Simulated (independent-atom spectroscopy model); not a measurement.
# Ion backscattering of TlCrNiF₆

Material: TlCrNiF₆, density 5.117 g/cm³ (from a DFT-relaxed cell). Simulated ion backscattering from a thin film (Rutherford cross sections with L'Ecuyer screening, mean atomic weights, no energy loss or resonances); ideal resolution, and atoms about as light as the ion give no peak.

Conditions: 1.5 MeV ⁴He ions, scattering angle 120°.

```
energy (keV)  assignment  relative intensity  kinematic factor  cross section (b/sr)
         789           F                 7.2            0.5258                 0.315
        1190          Cr                 8.9            0.7934                  2.33
        1222          Ni                12.1            0.8147                  3.18
        1414          Tl               100.0            0.9429                  26.2
```
